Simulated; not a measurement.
NaSnN:
```cif
data_N2Na2Sn2
_chemical_formula_sum 'Sn2 Na2 N2'
_space_group_name_H-M_alt 'P63mc'
_space_group_IT_number 186
_space_group_name_Hall 'P 6c -2c'
_cell_length_a 3.36663
_cell_length_b 3.36663
_cell_length_c 11.01522
_cell_angle_alpha 90.000
_cell_angle_beta 90.000
_cell_angle_gamma 120.000
loop_
_atom_site_label
_atom_site_type_symbol
_atom_site_symmetry_multiplicity
_atom_site_Wyckoff_symbol
_atom_site_fract_x
_atom_site_fract_y
_atom_site_fract_z
_atom_site_occupancy
Sn1 Sn 2 a 0.00000 0.00000 0.00095 1
Na1 Na 2 b 0.33333 0.66667 0.24431 1
N1 N 2 b 0.66667 0.33333 0.09938 1
```

Relaxed with PBE in a plane-wave PAW code. Indices refer to the conventional cell of P6_3mc, a = b = 3.3666 Å, c = 11.0152 Å, α = β = 90.00°, γ = 120.00°.

Question: Simulate the powder diffraction pattern (Co Kα, λ = 1.79026 Å; lines above 1 %) up to 2θ = 90°.

Answer: Simulated powder pattern, Co Kα, λ = 1.79026 Å (kinematic, ideal powder, no thermal factors, no anomalous dispersion; the 30 strongest lines at most, above 1 %, up to 2θ = 90°):

```
2θ (°)  d (Å)  I/Imax (%)         hkl
------  -----  ----------  ----------
18.71   5.508          70      (0002)
35.76   2.916          42  (1 0 -1 0)
37.03   2.819         2.2  (1 0 -1 1)
37.94   2.754          21      (0004)
40.65   2.577         100  (1 0 -1 2)
46.16   2.283         4.2  (1 0 -1 3)
53.12   2.002          35  (1 0 -1 4)
58.36   1.836         2.6      (0006)
61.23   1.758         1.1  (1 0 -1 5)
64.25   1.683          19  (1 1 -2 0)
67.57   1.610          14  (1 1 -2 2)
70.37   1.554          22  (1 0 -1 6)
75.76   1.458         5.2  (2 0 -2 0)
77.11   1.436          17  (1 1 -2 4)
78.87   1.409          15  (2 0 -2 2)
81.10   1.377         2.9      (0008)
88.02   1.288         8.8  (2 0 -2 4)
```

The workflow started from an entry of the Crystallography Open Database (COD, 220 K). Whether it is the stable phase at ambient conditions was not checked. The PBE relaxation kept the symmetry of its start; whether a distortion lowers the energy is not shown. Spin–orbit coupling is left out wherever it is not named.

Potentials: the later of the program's two PAW sets.
